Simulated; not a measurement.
Method: r²SCAN, scalar-relativistic; collinear spin; PAW, 500 eV, 10×10×10 k-mesh, Gaussian smearing of 0.05 eV. The datasets are the program's generated set soft_2.

A crystal of composition XTe, relaxed at this level of theory, gives this pattern between 10° and 80°.

Cu Kα1 powder pattern (kinematic, no thermal factors).
2θ (°) (relative intensity): 23.12 (12), 32.92 (100), 40.62 (4), 47.25 (19), 53.24 (6), 58.79 (39), 69.05 (12), 73.90 (3), 78.64 (17)

**Question.** Which lattice and cell does the pattern come from?

**Answer.** Cubic, space group Pm-3m (No. 221), a = 3.844 Å, b = 3.844 Å, c = 3.844 Å, α = 90.00°, β = 90.00°, γ = 90.00°. The line positions fix the lattice at most, not the space group, and lines under 1 % of the strongest aren't listed; this is the group of the computed cell.

A compound XTe has these computed properties.

* Band gap: zero (metallic)
* Density of states at the Fermi level: 0.25 states/(eV·atom)
* Magnetic state: ferromagnetic
* Site spin moments: X 7.33 μB
* Spin moment of the cell: 7.88 μB
* Bader charges: X 1.22; Te -1.22 e
* f electrons (orthogonalised atomic orbitals): X 7.09

Sites: X on 1a, Te on 1b.

**Question.** Which element is X?
A. Cm
B. Ra
C. Pa
D. Th

**Answer.** A. X is Cm, so the compound is CmTe.

This is a trial structure: such lanthanide and actinide compounds mostly take the rock-salt structure.

Without a U the 5f levels of Cm lie too near the Fermi level, so their share of the states there, and what hangs on it, is overstated. These numbers lack spin–orbit coupling. The run wasn't fully tested for a lower electronic state. Site moments are of spin, integrated over atomic spheres.

Run time: the run behind this (2 atoms in its input, 2 SCF iterations) took 87 s of wall time on 2 threads (processor not recorded). The program was a development build.
